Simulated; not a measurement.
## Calculated with an electronic-structure code: SnPIr, settings compared

Launch command:

```bash
dft run input.yaml --threads 1 --pin off --max-ram 2560MiB --backend cpu --events-out ev --progress --plain --runs-dir out
```

Input:

```yaml
crystal:
  lattice:
    - [3.698603, 0.0, 0.0]
    - [0.0, 3.698603, 0.0]
    - [0.0, 0.0, 7.586625]
  atoms:
    - { symbol: Ir, position: [0.25, 0.25, 0.67362] }
    - { symbol: Ir, position: [0.75, 0.75, 0.32638] }
    - { symbol: Sn, position: [0.25, 0.25, 0.0516] }
    - { symbol: Sn, position: [0.75, 0.75, 0.9484] }
    - { symbol: P, position: [0.25, 0.25, 0.3395] }
    - { symbol: P, position: [0.75, 0.75, 0.6605] }
  symmetry: { tolerance: 0.0003 }
kpoints:
  mp_grid: { grid: [5, 5, 3], shift: [0, 0, 0] }
magnetization:
  spin_polarized: false
scf:
  occupations: { method: fermi_dirac }
hamiltonian:
  pseudopotentials: { kind: paw }
  xc: r2scan
basis:
  ecutwfc: 500
output:
  forces: true
  stress: true
  eigenvalues: true
  write_density: true
  write_potential: true
  elf: true
  volumetric_format: npy
```

Origin of the cell: a known structure type with other elements, at an estimated volume, so it need not be a known compound.

The smearing width isn't typed, so it takes its default of 0.1 eV.

Output of this run (shortened):

```
Pseudopotentials: kind: paw
Pseudopotential: Ir, paw, valence charge 17, recommended cutoff 500 eV (meta_gga), Ir.paw
Pseudopotential: Sn, paw, valence charge 14, recommended cutoff 500 eV (meta_gga), Sn.paw
Pseudopotential: P, paw, valence charge 5, recommended cutoff 500 eV (meta_gga), P.paw
Functional definition: r2SCAN
  exchange = r2scan_x(k0 = k0, k1 = k1, a1 = a1)
  correlation = r2scan_c
Crystal: 6 atoms, lattice volume = 103.782 Å³
Basis set: ecut = 500 eV, 2651 PW (Γ), exchange–correlation on 108×108×240 points (64 copies of the dense FFT grid, shifted against one another)
Bands: 44, of which v1, the nominal top of the filled ones, is band 36 counted from 1 (35 counted from 0)
Symmetry: 16 space group operations
[… 11 lines left out …]
Initial density: superposition of atomic densities (neutral atoms: chi_scale 0, normalization atom), corrected by the library's trained network
Functional: x = r2scan, c = r2scan; τ floored in thin density (d = 2e-4 eV/Å³)
SCF iter   1: F=—  HF=-37487.939464 eV  Δρ=1.39e-2  dr2=3.82e-1  dr2_τ=1.80e-1  defer=1
SCF iter   2: F=—  HF=-37488.042184 eV  Δρ=4.93e-3  dr2=2.80e-2  dr2_τ=1.39e-2  defer=5
SCF iter   3: F=—  HF=-37488.046176 eV  Δρ=2.60e-3  dr2=9.95e-3  dr2_τ=2.06e-4  defer=5
SCF iter   4: F=—  HF=-37488.046621 eV  Δρ=4.50e-4  dr2=2.94e-4  dr2_τ=9.53e-6  defer=5
SCF iter   5: F=—  HF=-37488.046700 eV  Δρ=1.65e-4  dr2=6.40e-5  dr2_τ=1.92e-6  defer=5
SCF iter   6: F=—  HF=-37488.046705 eV  Δρ=4.76e-5  dr2=2.67e-6  dr2_τ=1.59e-7  defer=5
SCF iter   7: F=—  HF=-37488.046706 eV  Δρ=1.17e-5  dr2=2.36e-7  dr2_τ=3.17e-8  defer=5
SCF iter   8: F=-37488.046706 eV  HF=-37488.046706 eV  Δρ=3.47e-6  dr2=2.09e-8  dr2_τ=6.16e-10
SCF 1 converged in 8 iterations: F = -37488.046706 eV  dr2 = 2.09e-8
SCF converged after 8 iterations
Free energy (F): -37488.046706 eV
Harris-Foulkes:  -37488.046706 eV  (|F-HF|=3.94e-9)
Internal energy: -37487.949365 eV  (E = F + TS)
E sigma→0 (E₀):  -37487.998036 eV
Entropy (-TS):   -0.097341 eV (-16.224 meV/atom)
Fermi energy:    15.579823 eV
--- Per-component energies (eV) ---
  E_band       = -471.388736
  E_kinetic    = 1777.806599
  E_local      = -4788.503618  (includes V_loc(G=0)·N_el)
  E_nonlocal   = 153.874703
  E_hartree    = 2282.849464
  E_xc         = -1381.149380
  E_vxc        = -1012.514192  (∫ρ·V_xc dr)
  E_paw        = -27973.607890  (= ΣΔE_a)
  E_vpaw       = -1228.965648  (= ΣTr[D̂ρ^β])
  E_aug_tail   = -0.000034  (compensation charges beyond the density's cutoff)
  E_vtau       = 61.212327  (kinetic-family band-sum trace: ∫τ·v_τ [+ j·A + Jᵃ·Aᵃ] dr)
  E_ewald      = -7559.874378
  E_core_change = 0.655168  (= ΣΔE_core)
  E_smearing   = -0.097341  (= −TS)
  Σ components = -37488.046706   (vs F -37488.046706, Δ=0.00e0)
--- Forces (eV/Å), atoms counted from 1 ---
  atom   1  Ir     0.000000     0.000000    -1.312557
  atom   2  Ir     0.000000     0.000000     1.312557
  atom   3  Sn     0.000000     0.000000    -4.001153
  atom   4  Sn     0.000000     0.000000     4.001153
  atom   5  P     -0.000000     0.000000     6.524141
  atom   6  P     -0.000000     0.000000    -6.524141
  max |Σ_I F_I| component: 1.39e-17 eV/Å
--- Stress (GPa, compression-positive) ---
        2.604645       0.000000       0.000000
        0.000000       2.604645       0.000000
        0.000000       0.000000      34.282539
  P = ⅓ Tr σ = 13.1639 GPa (131.639 kbar)
```

The same input was run again with these changes:

1. `hamiltonian.xc` r2scan → revpbe
2. `hamiltonian.xc` r2scan → lda
3. `scf.mixing.preconditioner` default → kerker_dos; `scf.occupations.method` fermi_dirac → tetrahedron
4. `scf.n_extra_bands` default → 0; `scf.occupations` { method: fermi_dirac } → { method: fermi_dirac, width: 0.3 }; `scf.max_iter` default → 50

| run | end | SCF iterations | P (GPa) | max force component (eV/Å) | moment (μB) | ΔE(σ→0) (meV/atom) |
| --- | --- | --- | --- | --- | --- | --- |
| base | converged | 8 | 13.16 | 6.524 | – | 0 |
| 1 | converged | 7 | 17.55 | 6.606 | – | – |
| 2 | converged | 6 | 6.79 | 6.360 | – | – |
| 3 | converged | 8 | 13.11 | 6.409 | – | -4.86 |
| 4 | input refused | 0 | – | – | – | – |

Energies are compared only where functional, datasets, charge and starting cell are the same.

Caveats of the base run: no moments, though an odd count or open d shells may carry them; no spin-orbit coupling, though heavy elements are present; the given cell is far from equilibrium, with atoms too close or a volume far off; the k mesh is coarse if the cell is a metal.

Run 3: forces and stress under tetrahedra may miss the slope of the energy.

Time of the base run: 6.4 s on 1 thread of Intel(R) Xeon(R) 6975P-C (Granite Rapids), with other jobs on the host, peak memory 0.6 GiB, from the program's own first density.
